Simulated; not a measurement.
Input file for the program:

Input:
```yaml
crystal:
  lattice:
    - [1.4614836084, 0.8437879547, 4.7248732136]
    - [-1.4614836084, 0.8437879547, 4.7248732136]
    - [0.0, -1.6875759094, 4.7248732136]
  atoms:
    - { symbol: O, position: [0.25, 0.25, 0.25], spin: 0.0 }
    - { symbol: Ni, position: [0.0, 0.0, 0.0], spin: 1.26 }
    - { symbol: O, position: [0.75, 0.75, 0.75], spin: 0.0 }
    - { symbol: Ni, position: [0.5, 0.5, 0.5], spin: -1.26 }
kpoints:
  mp_grid: { grid: [10, 10, 10] }
basis: { xc_grid: 2 }
hamiltonian:
  xc: pbesol
  pseudopotentials: { kind: paw }
magnetization: { spin_polarized: true }
scf:
  occupations: { method: gaussian, width: 0.02 }
output:
  optics: { e_range: [0.0, 15.0], de: 0.05, sigma: 0.1, bands: { spectra_wanted_up_to: 12 eV } }
```

Output (shortened):

```
basis.fft_grid_basis auto: the FFT boxes are laid along the combinations [[1, 0, -1], [0, 1, -1], [0, 0, 1]] of the cell's own vectors, 2.923, 2.923 and 5.017 …
output.optics: the spectra are integrated over the Brillouin zone by k·p interpolation around the k-points, where levels, occupations, output.optics.sigma and …
Pseudopotential: O, paw, valence charge 6
Pseudopotential: Ni, paw, valence charge 18
Functional definition: PBEsol
Crystal: 4 atoms, lattice volume = 34.960 Å³
Basis set: ecut = 420 eV, 675 PW (Γ), FFT grids on a1−a3, a2−a3, a3, exchange–correlation on 40×40×72 points (8 copies of the dense FFT grid, shifted against one another)
Bands: 31, of which v1, the nominal top of the filled ones, is band 24 counted from 1 (23 counted from 0)
Symmetry: 12 space group operations
Space group: R-3m (ITA 166), of the structure as read, at distance tolerance 3.3e-5 Å
k-points: 116 of 1000
Starting moments: Σ|m| = 2.52 μB on 2 of 4 sites
Starting magnetic order: antiferromagnet; a translation exchanges its spin sublattices: spin-degenerate at every k-point
spin-down is spin-up translated by (0.5, 0.5, 0.5) …
SCF iter   1: F=—  HF=-12726.463827 eV  |F-HF|=—  |Δ(HF+E_count)|=         —  Δρ=1.26e-1 (↑1.26e-1 ↓1.26e-1)  dr2=1.42e1  dr2_m=3.75e-1  M=0.000 μB ∫|m|=1.954 μB  β_m=0.30  ethr=3.10e-3  ⟨swp⟩=5.1  Hψ=12930  notcnv=0
Mixer restart at iter 1: flushing history
preconditioner: auto → none
SCF iter   2: F=—  HF=-12729.087335 eV  |F-HF|=—  |Δ(HF+E_count)|=    2.62e0  Δρ=8.41e-2 (↑8.41e-2 ↓8.41e-2)  dr2=2.05e0  dr2_m=1.25e0  M=0.000 μB ∫|m|=3.084 μB  β_m=0.27  ethr=3.10e-3  ⟨swp⟩=3.5  Hψ=8373  notcnv=0  defer=320
SCF iter   3: F=—  HF=-12728.156361 eV  |F-HF|=—  |Δ(HF+E_count)|=   9.31e-1  Δρ=4.63e-2 (↑4.63e-2 ↓4.63e-2)  dr2=2.22e-1  dr2_m=4.40e-1  M=0.000 μB ∫|m|=2.837 μB  β_m=0.29  ethr=3.10e-3  ⟨swp⟩=2.4  Hψ=5884  notcnv=0  defer=328
SCF iter   4: F=—  HF=-12728.778321 eV  |F-HF|=—  |Δ(HF+E_count)|=   6.22e-1  Δρ=2.03e-2 (↑2.03e-2 ↓2.03e-2)  dr2=7.76e-2  dr2_m=7.29e-2  M=0.000 μB ∫|m|=2.865 μB  β_m=0.47  ethr=4.64e-4  ⟨swp⟩=2.0  Hψ=5014  notcnv=0  defer=328
SCF iter   5: F=—  HF=-12729.075313 eV  |F-HF|=—  |Δ(HF+E_count)|=   2.97e-1  Δρ=6.88e-3 (↑6.88e-3 ↓6.88e-3)  dr2=8.15e-3  dr2_m=1.28e-2  M=0.000 μB ∫|m|=2.872 μB  β_m=0.41  ethr=1.62e-4  ⟨swp⟩=3.0  Hψ=5853  notcnv=0  defer=328
SCF iter   6: F=—  HF=-12729.073440 eV  |F-HF|=—  |Δ(HF+E_count)|=   1.87e-3  Δρ=4.87e-3 (↑4.87e-3 ↓4.87e-3)  dr2=5.37e-3  dr2_m=6.31e-3  M=0.000 μB ∫|m|=2.868 μB  β_m=0.70  ethr=1.70e-5  ⟨swp⟩=1.5  Hψ=4593  notcnv=0  defer=328
SCF iter   7: F=—  HF=-12729.079634 eV  |F-HF|=—  |Δ(HF+E_count)|=   6.19e-3  Δρ=2.90e-4 (↑2.90e-4 ↓2.90e-4)  dr2=4.25e-6  dr2_m=2.49e-5  M=0.000 μB ∫|m|=2.860 μB  β_m=0.81  ethr=1.12e-5  ⟨swp⟩=2.0  Hψ=5469  notcnv=0  defer=328
SCF iter   8: F=—  HF=-12729.079688 eV  |F-HF|=—  |Δ(HF+E_count)|=   5.46e-5  Δρ=7.29e-5 (↑7.29e-5 ↓7.29e-5)  dr2=2.74e-7  dr2_m=1.59e-6  M=0.000 μB ∫|m|=2.858 μB  β_m=0.91  ethr=8.86e-9  ⟨swp⟩=2.1  Hψ=6385  notcnv=0  defer=328
SCF iter  12: F=-12729.079689 eV  HF=-12729.079689 eV  |F-HF|=1.82e-12  |Δ(HF+E_count)|=  1.82e-12  Δρ=2.69e-8 (↑2.69e-8 ↓2.69e-8)  dr2=1.83e-13  dr2_m=7.51e-14  M=0.000 μB ∫|m|=2.858 μB  ethr=1.00e-12  ⟨swp⟩=7.9  Hψ=14530  notcnv=0
SCF 1 converged in 12 iterations: F = -12729.079689 eV  dr2 = 1.83e-13
NSCF: frozen V_eff on 116 k-points
spin-down is spin-up translated by (0.5, 0.5, 0.5) …
Optics k sum: 0 of 116 k-points
Optics k sum: 6 of 116 k-points
Optics k sum: 12 of 116 k-points
Optics k sum: 18 of 116 k-points
Optics k sum: 24 of 116 k-points
Optics k sum: 29 of 116 k-points
Optics k sum: 35 of 116 k-points
Optics k sum: 41 of 116 k-points
Optics k sum: 47 of 116 k-points
Optics k sum: 53 of 116 k-points
Optics k sum: 58 of 116 k-points
Optics k sum: 64 of 116 k-points
Optics k sum: 70 of 116 k-points
Optics k sum: 76 of 116 k-points
Optics k sum: 82 of 116 k-points
Optics k sum: 87 of 116 k-points
Optics k sum: 93 of 116 k-points
Optics k sum: 99 of 116 k-points
Optics k sum: 105 of 116 k-points
Optics k sum: 111 of 116 k-points
Optics k sum: 116 of 116 k-points
Optics k sum: 0 of 116 k-points
Optics k sum: 6 of 116 k-points
Optics k sum: 12 of 116 k-points
Optics k sum: 18 of 116 k-points
Optics k sum: 24 of 116 k-points
Optics k sum: 29 of 116 k-points
Optics k sum: 35 of 116 k-points
Optics k sum: 41 of 116 k-points
Optics k sum: 47 of 116 k-points
Optics k sum: 53 of 116 k-points
Optics k sum: 58 of 116 k-points
Optics k sum: 64 of 116 k-points
Optics k sum: 70 of 116 k-points
Optics k sum: 76 of 116 k-points
Optics k sum: 82 of 116 k-points
Optics k sum: 87 of 116 k-points
Optics k sum: 93 of 116 k-points
Optics k sum: 99 of 116 k-points
Optics k sum: 105 of 116 k-points
Optics k sum: 111 of 116 k-points
Optics k sum: 116 of 116 k-points
output.optics treated this state as an insulator …
output.optics: what the bands over the 37 summed would add to eps1, eps2 and the energy-loss function is held between a lower and an upper bound (10 Lanczos …
SCF converged after 12 iterations
Magnetization: 0.0000 μB (24.0000 up, 24.0000 down)
Absolute magnetization: 2.8575 μB (∫|ρ↑−ρ↓|, with the PAW one-centre terms)
Spin contamination: 1.3935 ħ² per cell (⟨S²⟩ above its minimum at these occupations)
Per-site moments (μB) at R_I (Å): [(2.4135591234017716e-16, 0.8497088621776093), (1.2887778744788465, 0.8497088621776093), (-2.315431352037846e-16, 0.8497088621776093), (-1.2887778744788465, 0.8497088621776093)]
Free energy (F): -12729.079689 eV
Harris-Foulkes:  -12729.079689 eV  (|F-HF|=1.82e-12)
Internal energy: -12729.079689 eV  (E = F + TS)
E sigma→0 (E₀):  -12729.079689 eV
Fermi energy:    15.079426 eV
--- Per-component energies (eV) ---
  E_band       = -619.657430
  E_kinetic    = 906.400601
  E_local      = -7854.781128  (includes V_loc(G=0)·N_el)
  E_nonlocal   = 1387.653842
  E_hartree    = 3236.477568
  E_xc         = -310.339568
  E_vxc        = -400.060614  (∫ρ·V_xc dr)
  E_paw        = -3503.042894  (= ΣΔE_a)
  E_vpaw       = -1131.831231  (= ΣTr[D̂ρ^β])
  E_aug_tail   = 0.005931  (compensation charges beyond the density's cutoff)
  E_ewald      = -6591.919195
  E_core_change = 0.465154  (= ΣΔE_core)
  E_smearing   =  0.000000  (= −TS)
  E_closure    =  0.000000  (closes the sum)
  Σ components = -12729.079689   (vs F -12729.079689, Δ=0.00e0)
  [band-id]    e_kinetic+e_local+e_nonlocal+2·e_hartree+e_vxc+e_vpaw+e_augmentation_tail = -619.657463   (vs E_band -619.657430, Δ=-3.26e-5)
--- Band table (eV; the first three rows and the last of 232) ---
  k-point 0 ↑: bands = ["-88.7602", "-87.1063", "-49.3103", "-49.2894", "-49.2894", "-47.6975", "-47.6779", "-47.6779", "-5.4774", "-3.8929", "6.5900", "9.3055", "9.3055", "12.0561", "12.0561", "12.1395", "12.7371", "12.7371", "12.8607", "13.0681", "13.0681", …
  k-point 1 ↑: bands = ["-88.7600", "-87.1061", "-49.3099", "-49.2921", "-49.2901", "-47.6971", "-47.6808", "-47.6786", "-5.3636", "-3.8784", "6.7735", "9.2429", "9.3371", "11.0267", "11.6263", "11.6594", "12.7896", "13.0374", "13.0930", "13.1959", "13.6029", …
  k-point 2 ↑: bands = ["-88.7594", "-87.1055", "-49.3089", "-49.2989", "-49.2918", "-47.6962", "-47.6883", "-47.6805", "-5.0504", "-3.8382", "7.2638", "9.0243", "9.4160", "9.6117", "10.9339", "11.0331", "12.7486", "13.2042", "13.3412", "13.5554", "13.8471", …
  k-point 115 ↓: bands = ["-88.7602", "-87.1063", "-49.3101", "-49.2894", "-49.2894", "-47.6978", "-47.6779", "-47.6779", "-4.7683", "-4.7596", "8.8073", "8.8469", "9.9009", "9.9009", "10.5430", "10.5430", "12.8932", "12.8932", "13.2960", "13.8470", …
```

Cost: around 9 core-minutes (rough) on shared cores.

The cell lies within 0.08 Å of space group Fm-3m (rock salt), so the lower symmetry may be a remainder of the relaxation or due to the spin order. The cell was relaxed with PBEsol under the symmetry of its start, as lowered by the spin order. The final state is antiferromagnetic, chosen from 3 collinear starts compared on coarse meshes (ties went to the first, and starts can fall back to one state), not a proven ground state. Textbook magnetic order: antiferromagnetic. No Hubbard U is applied. Point labels and valley counts follow the cell and symmetry of the run, lower than the named group.

Potentials: the later of the program's two PAW sets.

The program is a plane-wave DFT code.
